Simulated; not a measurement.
Each is relaxed and computed with LDA (plane waves, PAW). Which is the only metal?
A) BN, zinc blende
B) BeSe, zinc blende
C) InAs, zinc blende
D) InP, zinc blende

C, InAs, zinc blende. InAs: metal (LDA closes its gap; real InAs is a narrow-gap semiconductor); InP: gap 0.58 eV (direct); BeSe: gap 2.40 eV (indirect); BN: gap 4.39 eV (indirect). All cells were relaxed under the symmetry of their starts (and spin orders); stability against distortions was not tested throughout. Scalar-relativistic: spin–orbit coupling is off unless named, which matters more the heavier the elements.

Potentials: the earlier of the program's two PAW sets. The files were generated under PBE; for other functionals the program regenerates the frozen cores, and for LDA and PBEsol the local potential too.
